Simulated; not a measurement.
Mo₂N:
Space group I4₁/amd, origin choice 1 (No. 141); a = 4.214 Å, b = 4.214 Å, c = 7.951 Å, α = 90.00°, β = 90.00°, γ = 90.00°

| atom | site | symmetry | x | y | z |
|---|---|---|---|---|---|
| Mo | 8e | 2mm. | 0.0000 | 0.0000 | 0.2393 |
| N | 4b | -4m2 | 0.0000 | 0.0000 | 0.5000 |
(The calculation used a cell of 6 atoms; values per cell refer to that cell.)

Relaxed at zero pressure with PBEsol (plane waves, PAW).

Task: The volume is raised by 3 % and shape and atoms relax at that volume. What pressure results, and how do the axes share the change?

Result: -8.7 GPa; a 0.8 %, b 0.8 %, c 1.4 %; the energy rises by 10 meV/atom.

Task: Give the new structure.

Result: 
Space group I4₁/amd, origin choice 1 (No. 141); a = b = 4.247 Å, c = 8.062 Å, α = β = γ = 90.00°

| atom | site | symmetry | x | y | z |
|---|---|---|---|---|---|
| Mo | 8e | 2mm. | 0.0000 | 0.0000 | 0.2411 |
| N | 4b | -4m2 | 0.0000 | 0.0000 | 0.5000 |

The phase is kept; no other phase was compared at this pressure.

Space group I4_1/amd (anti-anatase). The workflow started from a Materials Project entry (that database holds measured and hypothetical structures alike); the Crystallography Open Database files this formula in space group No. 141, but the cells were not matched. Its standing as an ambient phase is unchecked. The cell was relaxed with PBEsol under the symmetry of its start; phonons show weakly imaginary modes. No spin polarisation was allowed.

Potentials: the earlier of the program's two PAW sets. The files were generated under PBE; for other functionals the program regenerates the frozen cores, and for LDA and PBEsol the local potential too.
